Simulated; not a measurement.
A trial cell of Be was relaxed with PBEsol (plane waves to 420 eV, PAW, scalar-relativistic).

Before: P4/nmm, origin choice 1 (No. 129), tP4; a = 3.612 Å, b = 3.612 Å, c = 2.499 Å, α = 90.00°, β = 90.00°, γ = 90.00°.

After relaxation:

Simulated powder pattern, Cu Kα, λ = 1.54184 Å (kinematic, ideal powder, no thermal factors, no anomalous dispersion; the 24 strongest lines at most, above 1 %, up to 2θ = 90°):

```tsv
2θ (°)	I/Imax (%)
51.88	100
76.43	17
```

Question: Identify the relaxed structure from its pattern: crystal system, space group and cell.

Answer: Cubic, Im-3m (No. 229), cI2, bcc (W type); a = 2.492 Å, b = 2.492 Å, c = 2.492 Å, α = 90.00°, β = 90.00°, γ = 90.00°. Sites: Be 2a (0.000, 0.000, 0.000).

Question: Index the strongest lines.

Answer: 51.88° (110), 76.43° (200).

No spin polarisation in the result.

The run could not lower the symmetry of its start; a shaken copy of this end point relaxes with PBEsol to P6₃/mmc (No. 194), 0.10 eV/atom lower.

The relaxed structure here is a generated cell of Be: the first start was made by placing the elements on the sites of a structure type, and the end was not matched to a known phase here, so it may be hypothetical. Known forms of Be include space group No. 194.
